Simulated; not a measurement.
A: Re2C (space group P6_3/mmc), a = b = 2.834 Å, c = 9.828 Å, α = β = 90.00°, γ = 120.00°
B: CoPtO₂ (space group R-3m), a = b = 2.809 Å, c = 17.711 Å, α = β = 90.00°, γ = 120.00°
C: RhPb (space group P6/mmm), a = 5.6630 Å, b = 5.6630 Å, c = 4.4417 Å, α = 90.00°, β = 90.00°, γ = 120.00°

Scan: energy against volume (even scaling of the relaxed cell, symmetry kept). One method and one kind of scan serve all of them; meshes and ranges differ. All were relaxed with their symmetry unable to fall. CoPtO2 is run without spin polarisation and with no Hubbard U. Re2C is run without spin polarisation. RhPb is run without spin polarisation. Spin-orbit coupling is left out. The relaxation of CoPtO2 began in P1 and ended in this group. This structure of CoPtO2 comes from the Materials Project and wasn't matched to a measured cell, so whether it has been observed is unchecked. This structure of Re2C comes from the Materials Project and wasn't matched to a measured cell, so whether it has been observed is unchecked.

Q: Rank these by bulk modulus at fixed cell shape (fitted) (highest first), as PBEsol (plane waves to 420 eV, PAW, scalar-relativistic) gives it.

A: A (430 GPa), B (274 GPa), C (129 GPa)

(A scan under strain: stresses follow from slopes of the energy per volume, elastic moduli from its curvatures.)
